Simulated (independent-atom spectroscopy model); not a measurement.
Sm₃In₅: electron backscattering and penetration

Material: Sm₃In₅, density 7.907 g/cm³ (from a DFT-relaxed cell). Simulated by single-scattering Monte Carlo in a thick homogeneous target (6000 tracks per energy, so values carry statistical noise): Dirac partial-wave elastic cross sections of free atoms and continuous slowing down by the Joy-Luo formula, without straggling or secondary electrons. Tracks are followed down to 3 % of the beam energy or 100 eV, whichever is larger.

Beam tilt 70° from the normal.

```tsv
beam (keV)	backscatter coefficient	mean exit energy / beam energy	depth holding 99 % of tracks (nm)	median deposition depth (nm)	radius holding 90 % of exits (nm)
3	0.62	0.79	60	13	35
7	0.65	0.82	210	48	120
25	0.67	0.85	1500	400	830
```

Run: 0.62 s of CPU time on 1 thread of Intel(R) Xeon(R) Processor @ 2.60GHz (shared host), peak memory 0.87 GiB.
